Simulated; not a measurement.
# HgPt₃: what symmetry allows forces and stress to be

```yaml
crystal:
  lattice:
    - [4.07257, 0.00000, 0.00000]
    - [0.00000, 4.07257, 0.00000]
    - [0.00000, 0.00000, 4.07257]
  atoms:
    - { symbol: Hg, position: [0.00000, 0.00000, 0.00000] }
    - { symbol: Pt, position: [0.00000, 0.50000, 0.50000] }
    - { symbol: Pt, position: [0.50000, 0.50000, 0.00000] }
    - { symbol: Pt, position: [0.50000, 0.02210, 0.50000] }
```

Method: DFT PBEsol, scalar-relativistic, plane waves, PAW.

Plane waves to 420 eV, a k mesh through Γ of 10×10×10 on the computed 4-atom cell and Gaussian smearing (0.10 eV); no spin polarisation.

This distorted cell has space group P4mm, with 8 operations.

Q: Without a calculation: in which directions can each atom feel a force?

A: A force must be left unchanged by every operation that keeps its atom in place, so it lies in the space that those operations leave fixed. Atoms that the group maps onto each other feel forces of one size.
```json
{"atom": "Hg1", "site symmetry": "4mm", "operations at the site": "8", "equivalent to atom": "1", "allowed force (Cartesian)": "along (0.00, 1.00, 0.00)"}
{"atom": "Pt2", "site symmetry": "2mm.", "operations at the site": "4", "equivalent to atom": "2", "allowed force (Cartesian)": "along (0.00, 1.00, 0.00)"}
{"atom": "Pt3", "site symmetry": "2mm.", "operations at the site": "4", "equivalent to atom": "2", "allowed force (Cartesian)": "along (0.00, 1.00, 0.00)"}
{"atom": "Pt4", "site symmetry": "4mm", "operations at the site": "8", "equivalent to atom": "4", "allowed force (Cartesian)": "along (0.00, 1.00, 0.00)"}
```

That leaves 3 independent force components of 12, tied by 1 condition that the forces sum to zero, so 2 remain. A relaxation in this cell that keeps the symmetry moves the atoms in these directions alone.

Q: And the stress tensor?

A: It must be invariant under the point group, which leaves 2 independent components: yz, xz, xy vanish; xx = zz.

Q: Do the computed values obey this?

A: Yes. Forces (eV/Å):
```
Hg1  0.000 -0.127  0.000
Pt2  0.000  0.337  0.000
Pt3  0.000  0.337  0.000
Pt4  0.000 -0.546  0.000
```

Stress (GPa, compression positive, xx yy zz yz xz xy): -10.14 -10.10 -10.14 0.00 0.00 0.00. The program imposes the same operations on density, forces and stress, so this confirms the analysis and is no independent test of the calculation.

Spin–orbit coupling is left out, which can shift energies with elements as heavy as these.

Cost: the PBEsol single point behind this (4 atoms in its input) took 49 s (wall time) on one thread (processor not recorded). Launch command: `dft run input.yaml --threads 1 --pin off --max-ram 1331MiB --backend cpu --events-out ev --progress --plain --runs-dir out`. The program was a development build.
